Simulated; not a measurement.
MoP (CsCl type, space group No. 221), PBEsol (plane waves, PAW), all energies at zero smearing, with the estimated change up to a 700 eV cutoff added, with one set of potentials and settings (totals compare only within such a set). Cell of 2 atoms (1 Mo, 1 P): -5638.505 eV.

```json
[
 {"element": "Mo", "reference phase": "Im-3m, 1 atoms in the cell", "E (eV/atom)": "-4897.5018"},
 {"element": "P", "reference phase": "Cmce, 4 atoms in the cell", "E (eV/atom)": "-740.0363"}
]
```

Formation energy per atom, worked out: (-5638.505 − 1×(-4897.5018) − 1×(-740.0363))/2 = -0.484 eV/atom (-47 kJ per mol of atoms), at 0 K, without zero-point energy or fitted corrections.

Space group Pm-3m (CsCl type). A made-up cell: these elements were put on the sites of a structure type; neither database checked (COD, Materials Project) lists it. COD files the formula under space group No. 187, so this cell is another polymorph or a model. Its standing as an ambient phase is unchecked. The cell was relaxed with PBEsol under the symmetry of its start; of distortions, only those at the zone centre were tested. The run is not spin-polarised. The references are the lowest solids computed at this level, not always the standard phases.

Potentials: the earlier of the program's two PAW sets. The files were generated under PBE; for other functionals the program regenerates the frozen cores, and for LDA and PBEsol the local potential too.
